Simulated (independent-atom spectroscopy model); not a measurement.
## CuWO₄: photoelectron survey

Material: CuWO₄, density 7.824 g/cm³ (from a cell in the Crystallography Open Database). Simulated survey. Each area is atoms × Dirac-Hartree-Slater cross section × dipole angular factor (unpolarised light) × TPP-2M mean free path, with flat transmission and tabulated elemental binding energies, so there are no chemical shifts. The TPP-2M gap parameter is set to 0, which shortens the paths if the solid is an insulator. Listed are full shells bound by more than 14 eV, with kinetic energy above 150 eV and area above 1 % of the strongest (a doublet is listed only if both partners pass the cuts on binding and kinetic energy, and then whole if its stronger partner passes 1 %); Auger lines and the 2s levels of N, O and F are left out, and shallow levels are bands in real solids.

Input settings:

```yaml
task: "xps"
elements: ["Cu", "W", "O"]
counts: [1, 1, 4]
density: 7.824   # g/cm^3
photon_energy: 1486.7   # eV
source_analyser_angle: 60   # deg
valence_electrons: 41
tpp_gap_parameter: 0.0   # eV
```

Conditions: photon energy 1486.7 eV, 60° between source and analyser.

| binding energy (eV) | assignment | relative intensity |
| --- | --- | --- |
| 31.4 | W 4f7/2 | 60.5 |
| 33.6 | W 4f5/2 | 47.7 |
| 36.8 | W 5p3/2 | 9.3 |
| 45.3 | W 5p1/2 | 4.2 |
| 75.1 | Cu 3p3/2 | 18.3 |
| 75.6 | W 5s | 4.4 |
| 77.3 | Cu 3p1/2 | 9.5 |
| 122.5 | Cu 3s | 10.8 |
| 243.5 | W 4d5/2 | 96.8 |
| 255.9 | W 4d3/2 | 66.2 |
| 423.6 | W 4p3/2 | 47.1 |
| 490.4 | W 4p1/2 | 18.2 |
| 532.0 | O 1s | 100.0 |
| 594.1 | W 4s | 15.0 |
| 932.7 | Cu 2p3/2 | 93.6 |
| 952.3 | Cu 2p1/2 | 47.1 |
| 1096.7 | Cu 2s | 25.8 |

Q: How do the shares of the listed intensity compare with the atomic fractions?

A: W: 54.8 % of the intensity, 16.7 % of the atoms; Cu: 30.4 % of the intensity, 16.7 % of the atoms; O: 14.8 % of the intensity, 66.7 % of the atoms. Subshell cross sections and mean free paths differ from peak to peak.
